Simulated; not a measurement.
AlRu (CsCl type), relaxed and computed with several functionals (plane waves, PAW).

```
functional  a (Å)  ΔH_f (eV/atom)  B₀ by P(V) fit (GPa)
----------  -----  --------------  --------------------
r²SCAN          …               …                     …
PBE         3.004           -0.64                   203
PBEsol      2.976           -0.62                   219
```

Problem. What belongs in the gaps?

Solution. 
- r²SCAN, a (Å): 2.982
- r²SCAN, ΔH_f (eV/atom): -0.71
- r²SCAN, B₀ by P(V) fit (GPa): 220

All cells were relaxed under the symmetry of their starts (and spin orders); stability against distortions was not tested throughout. Rows with no word on spin ran without spin polarisation. Scalar-relativistic: spin–orbit coupling is off unless named, which matters more the heavier the elements.

Potentials: the later of the program's two PAW sets.

The program is a plane-wave DFT code.

Formation energies count from the lowest solids of the elements computed at the same level, not from gases.
